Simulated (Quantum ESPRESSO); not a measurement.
Cs₂NaYBr₆, space group Fm-3m (No. 225):

```
Cs2NaYBr6
1.0
    0.00000     5.75597     5.75597
    5.75597     0.00000     5.75597
    5.75597     5.75597     0.00000
Cs Na Y Br
2 1 1 6
Direct
  0.75000   0.75000   0.75000
  0.25000   0.25000   0.25000
  0.50000   0.50000   0.50000
  0.00000   0.00000   0.00000
  0.76006   0.23994   0.23994
  0.23994   0.76006   0.76006
  0.23994   0.76006   0.23994
  0.76006   0.23994   0.76006
  0.23994   0.23994   0.76006
  0.76006   0.76006   0.23994
```
The cell was made here from a computed Materials Project entry: Br5 and its equivalents moved by 0.04 Å along (-1.00, 0.00, 0.00), space group kept. The parent is Cs2NaYBr6 in Fm-3m; whether this form has been observed was not checked. Stability against distortions was not tested. The run has no spin polarisation.

```
site  Wyckoff letter  site symmetry
----  --------------  -------------
Cs                 c           -43m
Na                 b           m-3m
Y                  a           m-3m
Br                 e            4mm
```

Cores are frozen. Against all-electron runs on small test molecules, this scheme's |Vzz| missed by −5 % on Br.

Where does symmetry force the field gradient to vanish or to be axial, and what does the PAW reconstruction of the field gradient on a scalar-relativistic PBE ground state (a modified build of Quantum ESPRESSO, JTH datasets) give?


| site | by symmetry | Vzz (a.u.) | η_Q |
|---|---|---|---|
| Cs | vanishes (cubic site) | 0 | – |
| Na | vanishes (cubic site) | 0 | – |
| Y | vanishes (cubic site) | 0 | – |
| Br | axial, η = 0 (an axis of order 3 or more) | 0.946 | 0.00 |
